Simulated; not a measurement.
# Stress against strain in NbAu$_{2}$

```xyz
3
Lattice="4.6300 0.0000 0.0000 -2.3150 4.0097 0.0000 0.0000 0.0000 2.7300" Properties=species:S:1:pos:R:3 pbc="T T T"
Nb    0.0000    0.0000    0.0000
Au    0.0000    2.6731    1.3650
Au    2.3150    1.3366    1.3650
```

Atom numbers follow the list: Nb1, Au2, Au3.

Conventional cell: a = 4.630 Å, b = 4.630 Å, c = 2.730 Å, α = 90.00°, β = 90.00°, γ = 120.00°. Nb (atom 1) has 2 Nb at 2.73 Å and 12 Au at 3.00 Å as nearest neighbours. Au (atom 2) has 5 Au at 2.67 to 2.73 Å and 6 Nb at 3.00 Å as nearest neighbours.

The cell is COD entry 1510445, as deposited and not checked against the literature; nothing was relaxed.

Spin polarisation is left out, and whether a magnetic state lies lower isn't shown here.

Spin–orbit coupling is left out, though it moves levels of the heavy atoms by tenths of an eV or more.

These are results of DFT, PBEsol, all-electron LAPW, scalar-relativistic, not measurements.

The runs use a Γ-centred 8×8×12 k mesh, Fermi–Dirac smearing of 0.03 eV, basis error target 0.5 meV/atom, no spin polarisation.

The strain is applied along the Cartesian axes of the cell as listed (the other components stay zero). Fractional coordinates are held (clamped ions).

σ is the change of stress from the unstrained cell, whose pressure is -0.88 GPa (positive in compression); in σ tension is positive, so slopes are stress–strain coefficients at that pressure. In a metal the k mesh adds noise.

Only quantities that a quadratic follows smoothly over the whole series are listed; rougher ones are left out.

```tsv
εxx = εyy	σzz (GPa)	σxx (GPa)
-0.0200	-4.35	-11.65
-0.0100	-2.00	-5.46
0.0000	0.00	0.00
0.0200	3.45	8.88
```

Q: Fit the series and read off the stiffness at zero strain.

A: Least-squares fits y = p0 + p1 x + p2 x² to the rows give σzz (GPa): p1 = 195, p2 = -1200; σxx (GPa): p1 = 513, p2 = -3500. So C13 + C23 = 195 GPa and C11 + C12 = 513 GPa, for these axes.

Q: One run, at εxx = εyy = 0.0100, is withheld. Predict its row.

A: The fits give 1.85, 4.79; the run gave 1.81, 4.75.

Time and hardware: 5 timed runs behind this (inputs of 3 atoms) took 51 to 66 s of wall time each (median 56 s), on one thread of Intel Xeon 6975P-C (Granite Rapids). Launch command: `dft run input.yaml --threads 1 --pin off --max-ram 4096MiB --backend cpu --events-out ev --progress --plain --runs-dir out`. The hosts were shared with other jobs. The program was a development build.
